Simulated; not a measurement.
CaTiO3 (cubic perovskite)

```yaml
crystal:
  lattice:
    - [7.68283, 0.00000, 0.00000]
    - [3.84142, 3.84142, 0.00000]
    - [0.00000, 0.00000, 3.84142]
  atoms:
    - { symbol: Ca, position: [0.00000, 0.00000, 0.00000] }
    - { symbol: Ca, position: [0.50000, 0.00000, 0.00000] }
    - { symbol: Ti, position: [0.00000, 0.50000, 0.50000] }
    - { symbol: Ti, position: [0.50000, 0.50000, 0.50000] }
    - { symbol: O, position: [0.75000, 0.50000, 0.50000] }
    - { symbol: O, position: [0.25000, 0.50000, 0.50000] }
    - { symbol: O, position: [0.00000, 0.50000, 0.00000] }
    - { symbol: O, position: [0.50000, 0.50000, 0.00000] }
    - { symbol: O, position: [0.25000, 0.00000, 0.50000] }
    - { symbol: O, position: [0.75000, 0.00000, 0.50000] }
```

A phonon eigenvector at M = (0.5, 0.5, 0.0) is frozen into this cell: atom i moves by Q times the vector below, so Q is the largest atomic displacement, in Å. The cell is held. (q is in reciprocal vectors of the primitive cell; the cell shown is doubled to hold the pattern.)

```tsv
atom	x	y	z
O5	1.000	0.000	0.000
O6	-1.000	0.000	0.000
O9	0.000	-1.000	0.000
O10	0.000	1.000	0.000
```

Atoms not listed stay in place.

Level of theory: PBEsol (plane waves to 420 eV, PAW, scalar-relativistic). k mesh 9×9×9 (Γ-centred), Fermi-Dirac smearing 0.05 eV. CaTiO3 is run without spin polarisation. CaTiO3 was relaxed with its symmetry unable to fall. The PAW data are the program's earlier set. This is a high-temperature form of CaTiO3.

At one point of the scan the forces (eV/Å) are:

| atom | Fx | Fy | Fz |
|---|---|---|---|
| Ca1 | 0.000 | 0.000 | 0.000 |
| Ca2 | 0.000 | 0.000 | 0.000 |
| Ti3 | 0.000 | 0.000 | 0.000 |
| Ti4 | 0.000 | 0.000 | 0.000 |
| O5 | 2.210 | 0.000 | 0.000 |
| O6 | -2.210 | 0.000 | 0.000 |
| O7 | 0.000 | 0.000 | 0.000 |
| O8 | 0.000 | 0.000 | 0.000 |
| O9 | 0.000 | -2.210 | 0.000 |
| O10 | 0.000 | 2.210 | 0.000 |

**Question.** Which point is it?
A) Q = -0.067 Å
B) Q = -0.100 Å
C) Q = -0.033 Å
D) Q = -0.017 Å

**Answer.** B, Q = -0.100 Å

(A displaced cell: forces are minus the slopes of the energy, force constants its curvatures, and phonons follow from these.)
